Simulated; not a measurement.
A run. Input:

Input:
```yaml
crystal:
  lattice:
    - [4.3915598765, 0.0, 0.0]
    - [0.0, 4.3923944108, 0.0]
    - [0.0, 0.0, 2.8884177025]
  atoms:
    - { symbol: Cr, position: [0.5, 0.5, 0.5] }
    - { symbol: Cr, position: [0.0, 0.0, 0.0] }
    - { symbol: O, position: [0.8032862358, 0.1965483593, 0.5] }
    - { symbol: O, position: [0.1967137642, 0.8034516407, 0.5] }
    - { symbol: O, position: [0.3032862358, 0.3034516407, 0.0] }
    - { symbol: O, position: [0.6967137642, 0.6965483593, 0.0] }
kpoints:
  mp_grid: { grid: [9, 9, 14] }
  band_path:
    path:
      - [[0.0, 0.0, 0.0], [0.5, 0.0, 0.0], [0.5, 0.5, 0.0], [0.0, 0.5, 0.0], [0.0, 0.0, 0.0], [0.0, 0.0, 0.5], [0.5, 0.0, 0.5], [0.5, 0.5, 0.5], [0.0, 0.5, 0.5], [0.0, 0.0, 0.5]]  # Γ-X-S-Y-Γ-Z-U-R-T-Z
      - [[0.5, 0.0, 0.0], [0.5, 0.0, 0.5]]  # X-U
      - [[0.0, 0.5, 0.0], [0.0, 0.5, 0.5]]  # Y-T
      - [[0.5, 0.5, 0.0], [0.5, 0.5, 0.5]]  # S-R
    npoints: 9
basis: { xc_grid: 2 }
hamiltonian:
  xc: pbesol
  pseudopotentials: { kind: paw }
magnetization: { spin_polarized: true }
scf:
  n_extra_bands: 15
  convergence: { dr2_threshold: 0.0000000001 }
  occupations: { method: gaussian, width: 0.05 }
checkpoint: { write: metal.run }
output:
  forces: true
  stress: true
  eigenvalues: true
  cutoff_correction: 700 eV
  dos:
    e_range: [-15.0, 12.0]
    de: 0.05
    nscf_kmesh: { grid: [14, 14, 21] }
    projected: { site_lists: { cell: [Cr, O] } }
```

Output (shortened):

```
Pseudopotential: Cr, paw, valence charge 14
Pseudopotential: O, paw, valence charge 6
Functional definition: PBEsol
Crystal: 6 atoms, lattice volume = 55.716 Å³
Basis set: ecut = 420 eV, 1073 PW (Γ), exchange–correlation on 60×60×40 points (8 copies of the dense FFT grid, shifted against one another)
Bands: 41, of which v1, the nominal top of the filled ones, is band 26 counted from 1 (25 counted from 0)
Symmetry: 8 space group operations
Space group: Pnnm (ITA 58), of the structure as read, at distance tolerance 3.8e-5 Å
k-points: 200 of 1134
iter 1 solved again at ethr=1.46e-3 eV; its pass at ethr=3.10e-3 eV (dr2=7.58e-1 eV) is discarded
SCF iter   1: F=—  HF=-8937.548727 eV  |F-HF|=—  |Δ(HF+E_count)|=         —  Δρ=4.47e-2 (↑4.47e-2 ↓3.31e-2)  dr2=7.65e-1  dr2_m=3.74e-1  M=3.928 μB ∫|m|=4.157 μB  β_m=0.30  ethr=1.46e-3  ⟨swp⟩=1.5  Hψ=77768  notcnv=0
Mixer restart at iter 1: flushing history
preconditioner: auto → Kerker (q_TF=auto, 2.697 Å⁻¹)
spin=Collinear: Kerker preconditioning applied to the charge; magnetization (m = ρ↑ − ρ↓) channel mixes plain (no charge-response kernel on spin).
SCF iter   2: F=—  HF=-8939.006387 eV  |F-HF|=—  |Δ(HF+E_count)|=    1.46e0  Δρ=2.82e-2 (↑2.82e-2 ↓2.73e-2)  dr2=2.68e-1  dr2_m=2.40e-1  M=4.000 μB ∫|m|=4.285 μB  β_m=0.59  ethr=1.46e-3  ⟨swp⟩=2.0  Hψ=22328  notcnv=0
SCF iter   3: F=—  HF=-8942.070374 eV  |F-HF|=—  |Δ(HF+E_count)|=    3.06e0  Δρ=2.28e-2 (↑1.47e-2 ↓2.28e-2)  dr2=5.47e-1  dr2_m=5.53e-2  M=4.000 μB ∫|m|=4.379 μB  β_m=0.79  ethr=5.15e-4  ⟨swp⟩=3.0  Hψ=32156  notcnv=0  defer=1446
SCF iter   4: F=—  HF=-8943.359745 eV  |F-HF|=—  |Δ(HF+E_count)|=    1.29e0  Δρ=9.56e-3 (↑4.17e-3 ↓9.56e-3)  dr2=6.58e-2  dr2_m=1.13e-2  M=4.000 μB ∫|m|=4.456 μB  β_m=0.82  ethr=5.15e-4  ⟨swp⟩=3.1  Hψ=32427  notcnv=0  defer=1617
SCF iter   5: F=—  HF=-8943.330561 eV  |F-HF|=—  |Δ(HF+E_count)|=   2.92e-2  Δρ=6.11e-3 (↑6.11e-3 ↓2.25e-3)  dr2=2.31e-2  dr2_m=3.12e-3  M=4.000 μB ∫|m|=4.519 μB  β_m=0.91  ethr=1.26e-4  ⟨swp⟩=2.4  Hψ=31575  notcnv=0  defer=3423
SCF iter   6: F=—  HF=-8943.350068 eV  |F-HF|=—  |Δ(HF+E_count)|=   1.95e-2  Δρ=2.56e-3 (↑2.08e-3 ↓2.56e-3)  dr2=9.90e-3  dr2_m=1.05e-4  M=4.000 μB ∫|m|=4.520 μB  β_m=0.91  ethr=4.43e-5  ⟨swp⟩=3.0  Hψ=28384  notcnv=0  defer=3423
SCF iter   7: F=—  HF=-8943.352467 eV  |F-HF|=—  |Δ(HF+E_count)|=   2.40e-3  Δρ=8.27e-4 (↑4.68e-4 ↓8.27e-4)  dr2=9.33e-4  dr2_m=2.95e-5  M=4.000 μB ∫|m|=4.516 μB  β_m=0.95  ethr=1.90e-5  ⟨swp⟩=2.0  Hψ=22707  notcnv=0  defer=3423
SCF iter   8: F=—  HF=-8943.352569 eV  |F-HF|=—  |Δ(HF+E_count)|=   1.02e-4  Δρ=9.36e-5 (↑9.36e-5 ↓8.82e-5)  dr2=1.45e-5  dr2_m=1.62e-6  M=4.000 μB ∫|m|=4.512 μB  β_m=0.98  ethr=1.79e-6  ⟨swp⟩=2.3  Hψ=23482  notcnv=0  defer=3423
SCF iter  14: F=-8943.352693 eV  HF=-8943.352693 eV  |F-HF|=5.46e-12  |Δ(HF+E_count)|=  1.82e-11  Δρ=6.44e-8 (↑5.68e-8 ↓6.44e-8)  dr2=7.41e-12  dr2_m=1.04e-13  M=4.000 μB ∫|m|=4.511 μB  ethr=1.00e-12  ⟨swp⟩=6.7  Hψ=67597  notcnv=0
SCF 1 converged in 14 iterations: F = -8943.352693 eV  dr2 = 7.41e-12
NSCF: frozen V_eff on 112 k-points
NSCF: frozen V_eff on 704 k-points
SCF converged after 14 iterations
Magnetization: 4.0000 μB (28.0000 up, 24.0000 down)
Absolute magnetization: 4.5116 μB (∫|ρ↑−ρ↓|, with the PAW one-centre terms)
Spin contamination: 0.0946 ħ² per cell (⟨S²⟩ above its minimum at these occupations)
Per-site moments (μB) at R_I (Å): [(1.7001996248743454, 0.777266901106766), (1.7001996248743443, 0.777266901106766), (-0.05190228975115595, 0.777266901106766), (-0.051902289751156065, 0.777266901106766), (-0.051902289751155954, 0.7772669011067661), …
Free energy (F): -8943.352693 eV
Harris-Foulkes:  -8943.352693 eV  (|F-HF|=5.46e-12)
Internal energy: -8943.350518 eV  (E = F + TS)
E sigma→0 (E₀):  -8943.351605 eV
Entropy (-TS):   -0.002175 eV (-0.362 meV/atom)
Estimated correction to a cutoff of 700 eV: -0.032123 eV
Fermi energy:    11.134901 eV
--- Per-component energies (eV) ---
  E_band       = -490.011448
  E_kinetic    = 1376.889819
  E_local      = -4367.313282  (includes V_loc(G=0)·N_el)
  E_nonlocal   = 350.265759
  E_hartree    = 1742.995861
  E_xc         = -566.254493
  E_vxc        = -726.064634  (∫ρ·V_xc dr)
  E_paw        = -2938.487587  (= ΣΔE_a)
  E_vpaw       = -609.791614  (= ΣTr[D̂ρ^β])
  E_aug_tail   = 0.010685  (compensation charges beyond the density's cutoff)
  E_ewald      = -4541.918432
  E_core_change = 0.461151  (= ΣΔE_core)
  E_smearing   = -0.002175  (= −TS)
  E_closure    = 0.000000  (closes the sum)
  Σ components = -8943.352693   (vs F -8943.352693, Δ=0.00e0)
  [band-id]    e_kinetic+e_local+e_nonlocal+2·e_hartree+e_vxc+e_vpaw+e_augmentation_tail = -490.011544   (vs E_band -490.011448, Δ=-9.64e-5)
--- Forces (eV/Å), atoms counted from 1 ---
  atom   1  Cr     0.00000000     0.00000000     0.00000000
  atom   2  Cr     0.00000000     0.00000000     0.00000000
  atom   3  O      0.00068249    -0.00018828     0.00000000
  atom   4  O     -0.00068249     0.00018828     0.00000000
  atom   5  O      0.00068249     0.00018828     0.00000000
  atom   6  O     -0.00068249    -0.00018828     0.00000000
  max |Σ_I F_I| component: 2.60e-18 eV/Å
--- Stress (GPa, compression-positive) ---
        0.002206       0.000000       0.000000
        0.000000      -0.002664       0.000000
        0.000000       0.000000      -0.008792
  P = ⅓ Tr σ = -0.0031 GPa (-0.031 kbar)
--- Band table (eV; the first three rows and the last of 400) ---
  k-point 0 ↑: bands = ["-62.0986", "-62.0921", "-33.6289", "-33.6289", "-33.4936", "-33.4936", "-33.4253", "-33.4082", "-8.8942", "-7.1083", "-6.5860", "-6.5858", "3.1623", "3.8246", "4.2936", "5.5020", "5.5020", "7.0151", "7.0174", "7.4967", "9.3208", …
  k-point 1 ↑: bands = ["-62.0978", "-62.0914", "-33.6278", "-33.6278", "-33.4924", "-33.4923", "-33.4344", "-33.4179", "-8.8412", "-7.0884", "-6.6002", "-6.5999", "3.2344", "3.8753", "4.3551", "5.4337", "5.4339", "7.1339", "7.1359", "7.2882", "8.8177", …
  k-point 2 ↑: bands = ["-62.0953", "-62.0895", "-33.6250", "-33.6250", "-33.4887", "-33.4887", "-33.4601", "-33.4450", "-8.6873", "-7.0362", "-6.6399", "-6.6397", "3.4435", "4.0189", "4.5387", "5.3021", "5.3027", "6.7875", "7.4078", "7.4094", "8.1305", …
  k-point 199 ↓: bands = ["-59.8825", "-59.8825", "-31.6505", "-31.6502", "-31.3294", "-31.3288", "-31.2821", "-31.2817", "-7.1167", "-7.0646", "-7.0454", "-6.9935", "4.4936", "4.6422", "4.6957", "4.8013", "6.1573", "6.2279", "7.0287", "7.0453", "8.5423", …
```

Cost: very roughly 2.3 core-minutes on shared cores.

Space group P4_2/mnm (rutile). The PBEsol relaxation kept the symmetry of its start. The run started spin-polarised, from site moments not shown in the input. The final state is ferromagnetic, chosen from 5 collinear starts compared on coarse meshes (ties went to the first, and starts can fall back to one state), not a proven ground state. Textbook magnetic order: ferromagnetic. No Hubbard U is applied. The compound may be a true metal, but semilocal functionals without U, or a wrong spin order, can also close a gap. Point labels and valley counts follow the cell and symmetry of the run, lower than the named group.

Potentials: the later of the program's two PAW sets.

The program is a plane-wave DFT code.
